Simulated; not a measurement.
A run. Input:

Input:
```yaml
crystal:
  lattice:
    - [5.329516374, 0.0, 0.0]
    - [0.0, 5.329516374, 0.0]
    - [0.0, 0.0, 3.1219294526]
  atoms:
    - { symbol: Al, position: [0.3230266409, 0.6769733591, 0.0] }
    - { symbol: Al, position: [0.6769733591, 0.3230266409, 0.0] }
    - { symbol: Al, position: [0.8230266409, 0.8230266409, 0.5] }
    - { symbol: Al, position: [0.1769733591, 0.1769733591, 0.5] }
    - { symbol: N, position: [0.3154198156, 0.3154198156, 0.0] }
    - { symbol: N, position: [0.6845801844, 0.6845801844, 0.0] }
    - { symbol: N, position: [0.1845801844, 0.8154198156, 0.5] }
    - { symbol: N, position: [0.8154198156, 0.1845801844, 0.5] }
kpoints:
  mp_grid: { grid: [5, 5, 9] }
  band_path:
    path:
      - [[0.0, 0.0, 0.0], [0.0, 0.5, 0.0], [0.5, 0.5, 0.0], [0.0, 0.0, 0.0], [0.0, 0.0, 0.5], [0.0, 0.5, 0.5], [0.5, 0.5, 0.5], [0.0, 0.0, 0.5]]  # Γ-X-M-Γ-Z-R-A-Z
      - [[0.0, 0.5, 0.0], [0.0, 0.5, 0.5]]  # X-R
      - [[0.5, 0.5, 0.0], [0.5, 0.5, 0.5]]  # M-A
      - [VBM, CBM]
    npoints: 12
basis: { xc_grid: 2 }
hamiltonian:
  xc: pbe
  pseudopotentials: { kind: paw }
scf:
  n_extra_bands: 16
  convergence: { dr2_threshold: 0.0000000001 }
  occupations: { method: fixed }
checkpoint: { write: static.run }
output:
  forces: true
  stress: true
  eigenvalues: true
  cutoff_correction: 700 eV
  dos:
    e_range: [-15.0, 12.0]
    de: 0.05
    nscf_kmesh: { grid: [8, 8, 13] }
    projected: { site_lists: { cell: [Al, N] } }
```

Output (shortened):

```
Pseudopotential: Al, paw, valence charge 3
Pseudopotential: N, paw, valence charge 5
Functional definition: PBE
Crystal: 8 atoms, lattice volume = 88.674 Å³
Basis set: ecut = 420 eV, 1747 PW (Γ), exchange–correlation on 72×72×48 points (8 copies of the dense FFT grid, shifted against one another)
Bands: 32, of which v1, the nominal top of the filled ones, is band 16 counted from 1 (15 counted from 0)
Symmetry: 16 space group operations
Space group: P42/mnm (ITA 136), of the structure as read, at distance tolerance 4.5e-5 Å
k-points: 30 of 225
SCF iter   1: F=—  HF=-3696.767691 eV  |F-HF|=—  |Δ(HF+E_count)|=         —  Δρ=1.17e-3  dr2=7.13e-4  ethr=1.77e-3  ⟨swp⟩=4.6  Hψ=3874  notcnv=0  defer=412
preconditioner: auto → none
SCF iter   2: F=—  HF=-3696.768051 eV  |F-HF|=—  |Δ(HF+E_count)|=   3.61e-4  Δρ=5.54e-4  dr2=1.23e-4  ethr=2.23e-6  ⟨swp⟩=2.0  Hψ=1719  notcnv=0  defer=420
SCF iter   3: F=—  HF=-3696.768190 eV  |F-HF|=—  |Δ(HF+E_count)|=   1.39e-4  Δρ=2.35e-4  dr2=2.63e-5  ethr=3.85e-7  ⟨swp⟩=2.4  Hψ=1093  notcnv=0  defer=406
SCF iter   4: F=—  HF=-3696.769442 eV  |F-HF|=—  |Δ(HF+E_count)|=   1.25e-3  Δρ=3.80e-5  dr2=7.87e-7  ethr=8.21e-8  ⟨swp⟩=2.0  Hψ=1115  notcnv=0  defer=325
SCF iter   5: F=—  HF=-3696.769439 eV  |F-HF|=—  |Δ(HF+E_count)|=   3.14e-6  Δρ=7.41e-6  dr2=2.10e-8  ethr=2.46e-9  ⟨swp⟩=2.1  Hψ=1009  notcnv=0  defer=325
SCF iter   6: F=—  HF=-3696.769439 eV  |F-HF|=—  |Δ(HF+E_count)|=   4.09e-8  Δρ=1.64e-6  dr2=1.20e-9  ethr=6.57e-11  ⟨swp⟩=2.0  Hψ=1105  notcnv=0  defer=325
SCF iter   7: F=-3696.769439 eV  HF=-3696.769439 eV  |F-HF|=1.82e-12  |Δ(HF+E_count)|=   1.71e-9  Δρ=1.50e-7  dr2=1.58e-11  ethr=1.00e-12  ⟨swp⟩=10.8  Hψ=6081  notcnv=0
SCF 1 converged in 7 iterations: F = -3696.769439 eV  dr2 = 1.58e-11
NSCF: frozen V_eff on 40 k-points
NSCF: frozen V_eff on 40 k-points
NSCF: frozen V_eff on 40 k-points
NSCF: frozen V_eff on 13 k-points
NSCF: frozen V_eff on 5 k-points
NSCF: frozen V_eff on 14 k-points
NSCF: frozen V_eff on 6 k-points
NSCF: frozen V_eff on 14 k-points
NSCF: frozen V_eff on 9 k-points
NSCF: frozen V_eff on 11 k-points
NSCF: frozen V_eff on 11 k-points
NSCF: frozen V_eff on 124 k-points
NSCF: frozen V_eff on 105 k-points
SCF converged after 7 iterations
Free energy (F): -3696.769439 eV
Harris-Foulkes:  -3696.769439 eV  (|F-HF|=1.82e-12)
Internal energy: -3696.769439 eV  (E = F + TS)
E sigma→0 (E₀):  -3696.769439 eV
Estimated correction to a cutoff of 700 eV: -0.020842 eV
Fermi energy:    6.449827 eV
--- Per-component energies (eV) ---
  E_band       = 40.409844
  E_kinetic    = 634.414016
  E_local      = -960.682088  (includes V_loc(G=0)·N_el)
  E_nonlocal   = 221.037337
  E_hartree    = 334.256651
  E_xc         = -406.183225
  E_vxc        = -430.289450  (∫ρ·V_xc dr)
  E_paw        = -2380.174377  (= ΣΔE_a)
  E_vpaw       = -92.583756  (= ΣTr[D̂ρ^β])
  E_aug_tail   = 0.000396  (compensation charges beyond the density's cutoff)
  E_ewald      = -1139.438150
  E_smearing   =  0.000000  (= −TS)
  E_closure    = 0.000000  (closes the sum)
  Σ components = -3696.769439   (vs F -3696.769439, Δ=0.00e0)
  [band-id]    e_kinetic+e_local+e_nonlocal+2·e_hartree+e_vxc+e_vpaw+e_augmentation_tail = 40.409757   (vs E_band 40.409844, Δ=-8.65e-5)
--- Forces (eV/Å), atoms counted from 1 ---
  atom   1  Al    -0.00007470     0.00007470     0.00000000
  atom   2  Al     0.00007470    -0.00007470     0.00000000
  atom   3  Al    -0.00007470    -0.00007470     0.00000000
  atom   4  Al     0.00007470     0.00007470     0.00000000
  atom   5  N      0.00014414     0.00014414     0.00000000
  atom   6  N     -0.00014414    -0.00014414     0.00000000
  atom   7  N     -0.00014414     0.00014414     0.00000000
  atom   8  N      0.00014414    -0.00014414     0.00000000
  max |Σ_I F_I| component: 3.96e-18 eV/Å
--- Stress (GPa, compression-positive) ---
        0.008205       0.000000       0.000000
        0.000000       0.008205       0.000000
        0.000000       0.000000       0.006741
  P = ⅓ Tr σ = 0.0077 GPa (0.077 kbar)
--- Band table (eV; the first three rows and the last of 30) ---
  k-point 0: bands = ["-8.5240", "-6.5749", "-6.5749", "-6.3033", "0.5455", "1.6821", "2.7530", "2.7530", "3.7660", "4.4607", "5.6409", "5.6409", "5.9827", "6.3581", "6.3581", "6.4498", "10.1888", "12.4773", "12.9745", "13.4057", "13.4057", "15.3960", …
  k-point 1: bands = ["-8.4124", "-6.5043", "-6.5043", "-6.2846", "0.6603", "1.8206", "2.8547", "2.8547", "3.7170", "3.9827", "5.1986", "5.1986", "5.4331", "6.3095", "6.3095", "6.3608", "10.6700", "12.8028", "13.1302", "13.9234", "13.9234", "15.3114", …
  k-point 2: bands = ["-8.0925", "-6.3157", "-6.3157", "-6.2638", "0.9724", "2.2288", "3.0461", "3.0928", "3.0928", "3.4352", "4.3175", "4.3175", "4.4475", "6.0523", "6.1261", "6.1261", "11.5308", "12.5294", "14.2999", "15.0249", "15.0249", "15.0639", …
  k-point 29: bands = ["-6.7269", "-6.6707", "-6.0260", "-6.0226", "0.8301", "0.9588", "1.4949", "1.5952", "3.7079", "4.1001", "4.8593", "5.1755", "5.2710", "5.3051", "5.4749", "5.5175", "11.6069", "11.9198", "12.2913", "12.6040", "14.5032", "14.7867", …
```

Cost: very roughly 29 core-seconds on shared cores.

Space group P4_2/mnm. The start of the workflow was typed in or built on a structure type; neither database checked (COD, Materials Project) lists it. It is not the phase usual at ambient conditions (space group No. 186, 216). The PBE relaxation kept the symmetry of its start; its stability against distortions is not shown here.

Potentials: the later of the program's two PAW sets.

The program is a plane-wave DFT code.
